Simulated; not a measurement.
## How far is this Ga5As2N3 from the hull?

All numbers below come from DFT PBE, scalar-relativistic, plane waves, PAW. Settings: cutoff 420 eV, Γ-centred meshes spaced at most about 0.3 Å⁻¹, and about 0.25 Å⁻¹ or finer for metals (2π included), Gaussian smearing. No spin polarisation.

Formation energies are uncorrected and refer to the elements' standard structures at the same level (N₂ as a molecule).

These are static total energies at zero pressure. No dispersion correction is applied, so the spacing and binding between layers, chains or molecules are poorly described (Ga5As2N3 I4/mmm). The reference form of As is held partly by dispersion forces, which this level lacks.

The competitors are the elements and 4 reference phases of this chemical system (from databases or known types: Ga2AsN, Ga3As, GaAs, GaN), relaxed at the same level; other known phases may be missing.

The candidate was reached from: As and N ordered on rock salt sites.

Space group I4/mmm (No. 139). a = 3.386 Å, b = 3.386 Å, c = 25.844 Å, α = 90.00°, β = 90.00°, γ = 90.00°
```tsv
atom	site	symmetry	x	y	z
Ga	4e	4mm	0.5000	0.5000	0.3475
Ga	4e	4mm	0.0000	0.0000	0.4238
Ga	2a	4/mmm	0.0000	0.0000	0.0000
As	4e	4mm	0.5000	0.5000	0.1850
N	4e	4mm	0.5000	0.5000	0.4242
N	2b	4/mmm	0.5000	0.5000	0.0000
```

The lowest competing mixture at this composition:

```json
{"phase": "GaAs", "space group": "F-43m (No. 216)", "source": "COD", "share of atoms": "0.4000", "ΔE_f (eV/atom)": "-0.352"}
{"phase": "GaN", "space group": "P6_3mc (No. 186)", "source": "Materials Project", "share of atoms": "0.6000", "ΔE_f (eV/atom)": "-0.443"}
```

Task: What are the hull's energy here, the candidate's formation energy and its margin?

Result: The hull lies at -0.407 eV/atom, the weighted sum of the last column. The candidate has 0.196 eV/atom, which is 0.60 eV/atom above it. The candidate matches no cell in the subsets of the Crystallography Open Database and the Materials Project at hand. The margin is far too high for a likely synthesis.
